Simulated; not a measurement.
Sr₂Sb in space group I4/mmm (No. 139; Sr on 4c, Sr on 4e, Sb on 4e) under volume change, plane-wave PAW PBE, shape and atoms relaxed at each volume.

```json
[
 {"V (Å³/atom)": "34.564", "E − E(relaxed) (meV/atom)": "30.7", "P (GPa)": "3.11"},
 {"V (Å³/atom)": "35.703", "E − E(relaxed) (meV/atom)": "12.9", "P (GPa)": "1.91"},
 {"V (Å³/atom)": "36.843", "E − E(relaxed) (meV/atom)": "3.1", "P (GPa)": "0.88"},
 {"V (Å³/atom)": "37.982", "E − E(relaxed) (meV/atom)": "0.0", "P (GPa)": "0.00"},
 {"V (Å³/atom)": "39.122", "E − E(relaxed) (meV/atom)": "2.8", "P (GPa)": "-0.77"},
 {"V (Å³/atom)": "40.261", "E − E(relaxed) (meV/atom)": "10.5", "P (GPa)": "-1.39"},
 {"V (Å³/atom)": "41.400", "E − E(relaxed) (meV/atom)": "22.3", "P (GPa)": "-1.92"}
]
```

Q: What does a third-order Birch–Murnaghan fit give for V₀, B₀ and B′?

A: V₀ = 37.98 Å³/atom, B₀ = 27.0 GPa, B′ = 4.3.

The workflow started from an entry of the Crystallography Open Database (COD). Whether it is the stable phase at ambient conditions was not checked. Symmetry was held in the PBE relaxation; its stability against distortions is not shown here. Scalar-relativistic: spin–orbit coupling is off unless named, which matters more the heavier the elements.

Potentials: the later of the program's two PAW sets.
